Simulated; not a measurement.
SiRu (P2_13), relaxed with HSE06 (plane waves, PAW): a = 4.684 Å, b = 4.684 Å, c = 4.684 Å, α = 90.00°, β = 90.00°, γ = 90.00°.

```
Item                  Result
--------------------  ------
gap (eV)                0.75
B₀ by P(V) fit (GPa)     241
```

### Question
The same phase is relaxed and computed with PBEsol in the same code. What are the cell and these values now?

### Answer
a = b = c = 4.6896 Å, α = β = γ = 90.00°.

- gap (eV) = 0.22
- B₀ by P(V) fit (GPa) = 230

All cells were relaxed under the symmetry of their starts (and spin orders); stability against distortions was not tested throughout. Rows with no word on spin ran without spin polarisation. Spin–orbit coupling is left out wherever it is not named.

Potentials: the later of the program's two PAW sets.

The program is a plane-wave DFT code.
